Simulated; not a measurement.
**Settings compared: Hf$_{2}$CrWO$_{6}$**

Run with:

```bash
dft run input.yaml --threads 1 --pin off --max-ram 2560MiB --backend cpu --events-out ev --progress --plain --runs-dir out
```

The input file (plane waves):

```yaml
crystal:
  lattice:
    - [0.0, 5.10486309, 0.0]
    - [5.10486309, 0.0, 0.0]
    - [2.55243155, 2.55243155, -3.9569309]
  atoms:
    - { symbol: O, position: [0.2261, 0.2261, 0.5478] }
    - { symbol: O, position: [0.7739, 0.7739, 0.4522] }
    - { symbol: Hf, position: [0.75, 0.25, 0.5] }
    - { symbol: Hf, position: [0.25, 0.75, 0.5] }
    - { symbol: O, position: [0.2872, 0.207, 0.0] }
    - { symbol: O, position: [0.207, 0.7128, 0.0] }
    - { symbol: O, position: [0.7128, 0.793, 0.0] }
    - { symbol: O, position: [0.793, 0.2872, 0.0] }
    - { symbol: Cr, position: [0.5, 0.5, 0.0] }
    - { symbol: W, position: [0.0, 0.0, 0.0] }
  symmetry: { tolerance: 0.0003 }
kpoints:
  mp_grid: { grid: [5, 5, 5], shift: [0, 0, 0] }
magnetization:
  spin_polarized: false
scf:
  occupations: { method: fermi_dirac, width: 0.0509 }
hamiltonian:
  pseudopotentials: { kind: paw }
  xc: r2scan
basis:
  ecutwfc: 500
output:
  forces: true
  stress: true
  eigenvalues: true
```

Origin of the cell: a known structure type with other elements, at an estimated volume, so it need not be a known compound.

Output of this run (shortened):

```
Pseudopotentials: kind: paw
Pseudopotential: O, paw, valence charge 6, recommended cutoff 500 eV (meta_gga), O.paw
Pseudopotential: Hf, paw, valence charge 26, recommended cutoff 500 eV (meta_gga), Hf.paw
Pseudopotential: Cr, paw, valence charge 14, recommended cutoff 500 eV (meta_gga), Cr.paw
Pseudopotential: W, paw, valence charge 14, recommended cutoff 500 eV (meta_gga), W.paw
Functional definition: r2SCAN
  exchange = r2scan_x(k0 = k0, k1 = k1, a1 = a1)
  correlation = r2scan_c
Crystal: 10 atoms, lattice volume = 103.116 Å³
Basis set: ecut = 500 eV, 2615 PW (Γ), exchange–correlation on 160×160×160 points (64 copies of the dense FFT grid, shifted against one another)
Bands: 70, of which v1, the nominal top of the filled ones, is band 58 counted from 1 (57 counted from 0)
[… 15 lines left out …]
Initial density: superposition of atomic densities (neutral atoms: chi_scale 0, normalization atom), corrected by the library's trained network
Functional: x = r2scan, c = r2scan; τ floored in thin density (d = 2e-4 eV/Å³)
SCF iter   1: F=—  HF=-48655.348646 eV  Δρ=1.98e-2  dr2=5.49e-1  dr2_τ=9.94e-1  defer=5
SCF iter   2: F=—  HF=-48655.707520 eV  Δρ=3.50e-2  dr2=1.73e0  dr2_τ=6.05e-2  defer=26  recentre
SCF iter   3: F=—  HF=-48655.685150 eV  Δρ=2.43e-2  dr2=8.82e-1  dr2_τ=2.21e-2  defer=22
SCF iter   4: F=—  HF=-48655.648162 eV  Δρ=5.99e-3  dr2=2.79e-2  dr2_τ=2.92e-3  defer=23
SCF iter   5: F=—  HF=-48655.648881 eV  Δρ=2.87e-3  dr2=4.44e-3  dr2_τ=6.71e-4  defer=23
[… 3 lines left out …]
SCF iter   9: F=—  HF=-48655.649657 eV  Δρ=1.33e-4  dr2=2.36e-5  dr2_τ=8.52e-7  defer=24
SCF iter  10: F=—  HF=-48655.649657 eV  Δρ=6.36e-5  dr2=5.66e-6  dr2_τ=2.70e-7  defer=24
SCF iter  11: F=—  HF=-48655.649657 eV  Δρ=2.65e-5  dr2=1.02e-6  dr2_τ=4.74e-8  defer=24
SCF iter  12: F=—  HF=-48655.649657 eV  Δρ=2.90e-5  dr2=1.22e-6  dr2_τ=5.79e-8  defer=24
SCF iter  13: F=-48655.649657 eV  HF=-48655.649657 eV  Δρ=7.99e-6  dr2=7.05e-8  dr2_τ=3.15e-9
SCF 1 converged in 13 iterations: F = -48655.649657 eV  dr2 = 7.05e-8
SCF converged after 13 iterations
Free energy (F): -48655.649657 eV
Harris-Foulkes:  -48655.649657 eV  (|F-HF|=5.74e-8)
Internal energy: -48655.592684 eV  (E = F + TS)
E sigma→0 (E₀):  -48655.621170 eV
Entropy (-TS):   -0.056973 eV (-5.697 meV/atom)
Fermi energy:    20.357442 eV
--- Per-component energies (eV) ---
  E_band       = -148.322191
  E_kinetic    = 2733.275789
  E_local      = -13461.906084  (includes V_loc(G=0)·N_el)
  E_nonlocal   = -2129.907163
  E_hartree    = 6022.617350
  E_xc         = -1396.739004
  E_vxc        = -1683.182809  (∫ρ·V_xc dr)
  E_paw        = -24657.775708  (= ΣΔE_a)
  E_vpaw       = 2253.681323  (= ΣTr[D̂ρ^β])
  E_aug_tail   = 0.006559  (compensation charges beyond the density's cutoff)
  E_vtau       = 94.481953  (kinetic-family band-sum trace: ∫τ·v_τ [+ j·A + Jᵃ·Aᵃ] dr)
  E_ewald      = -15764.755544
  E_core_change = -0.408878  (= ΣΔE_core)
  E_smearing   = -0.056973  (= −TS)
  Σ components = -48655.649657   (vs F -48655.649657, Δ=0.00e0)
--- Forces (eV/Å), atoms counted from 1 ---
  atom   1  O     -0.000000    -0.000000     8.216812
[… 4 lines left out …]
  atom   6  O     -4.400264     0.907459    -0.000000
  atom   7  O     -0.907459    -4.400264    -0.000000
  atom   8  O      4.400264    -0.907459     0.000000
  atom   9  Cr    -0.000000     0.000000     0.000000
  atom  10  W     -0.000000     0.000000     0.000000
  max |Σ_I F_I| component: 0.0 eV/Å
--- Stress (GPa, compression-positive) ---
       33.944071       0.000005       0.000000
       -0.000005      33.944071       0.000000
        0.000000       0.000000      31.539025
  P = ⅓ Tr σ = 33.1424 GPa (331.424 kbar)
```

The same input was run again with these changes:

1. `scf.lower_state_search` default → standard; `scf.initial_density.chi_scale` default → 0.1
2. `hamiltonian.xc` r2scan → pbe
3. `basis.ecutwfc` 500 → "400 eV"; `basis.ecutrho_ratio` default → 6
4. `kpoints.mp_grid.grid` [5, 5, 5] → [1, 1, 1]; `scf.max_iter` default → 60

```json
{"run": "base", "end": "converged", "SCF iterations": "13", "P (GPa)": "33.14", "max force component (eV/Å)": "8.217", "moment (μB)": "–", "ΔE(σ→0) (meV/atom)": "0"}
{"run": "1", "end": "converged", "SCF iterations": "18", "P (GPa)": "33.14", "max force component (eV/Å)": "8.217", "moment (μB)": "–", "ΔE(σ→0) (meV/atom)": "0.00"}
{"run": "2", "end": "converged", "SCF iterations": "9", "P (GPa)": "38.56", "max force component (eV/Å)": "8.319", "moment (μB)": "–", "ΔE(σ→0) (meV/atom)": "–"}
{"run": "3", "end": "converged", "SCF iterations": "12", "P (GPa)": "33.16", "max force component (eV/Å)": "8.216", "moment (μB)": "–", "ΔE(σ→0) (meV/atom)": "6.88"}
{"run": "4", "end": "converged", "SCF iterations": "13", "P (GPa)": "32.33", "max force component (eV/Å)": "7.686", "moment (μB)": "–", "ΔE(σ→0) (meV/atom)": "278.14"}
```

Energies are compared only where functional, datasets, charge and starting cell are the same.

Not properties of the system: run 4 (one k-point for a small cell).

Caveats of the base run: no spin polarisation, so a magnetic state may lie lower; no spin-orbit coupling, though heavy elements are present; the given cell is far from equilibrium, with atoms too close or a volume far off; the k mesh is coarse if the cell is a metal.

Run 3: the cutoff lies below the datasets' advice.

The base run took 27 s on 1 thread of Arm Neoverse V2 (shared host), peak memory 0.83 GiB, from the program's own first density.
